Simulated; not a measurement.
# Computed properties of GdPPd

GdPPd:
```xyz
6
Lattice="4.1697 0.0000 0.0000 -2.0848 3.6110 0.0000 0.0000 0.0000 7.6465" Properties=species:S:1:pos:R:3 pbc="T T T"
Gd     0.0000     0.0000     0.0000
Gd     0.0000     0.0000     3.8232
P      2.0848     1.2037     1.9116
P      0.0000     2.4073     5.7348
Pd     2.0848     1.2037     5.7348
Pd     0.0000     2.4073     1.9116
```
The run is spin-polarised; directions of the spins, atom by atom: ↓ ↓ 0 0 0 0.

Space group P6_3/mmc (No. 194); conventional cell a = b = 4.170 Å, c = 7.646 Å, α = β = 90.00°, γ = 120.00°.

Method: the unnamed program at the r²SCAN level (PAW). Structure relaxed to zero pressure with the same functional. Other levels are named where they apply.

Cell and energy:

* **Volume per atom**: 19.19 Å³
* **Density**: 8.50 g/cm³
* **Formation energy from the elements (no fitted shifts)**: -1.36 eV/atom

Electronic structure:

- Electronic character = metallic (no gap)
- Density of states at the Fermi level = 0.27 states/eV per atom (mean over ±0.08 eV)

Magnetism:

Magnetic order: ferromagnetic
Net moment: 2.36 μB per atom

The first step of the workflow began from a Materials Project structure, measured or hypothetical; the Crystallography Open Database copy checked does not list it. With P and Pd taken as one species the cell has the higher symmetry P6/mmm, so it may be an ordered model of a mixed-site phase. Whether it is the stable phase at ambient conditions was not checked. The cell was relaxed with r²SCAN under the symmetry of its start; whether a distortion lowers the energy is not shown. Magnetic state: ferromagnetic, chosen from 5 collinear starts compared on coarse meshes (ties went to the first, and starts can fall back to one state), not a proven ground state. Caveat: open 4f shells can settle in a state that is not the lowest. Other orbital occupations within this spin state were not tried. No Hubbard U is applied. The references are the lowest solids computed at this level, not always the standard phases. Scalar-relativistic: spin–orbit coupling is off unless named, which matters more the heavier the elements.

Potentials: the later of the program's two PAW sets.
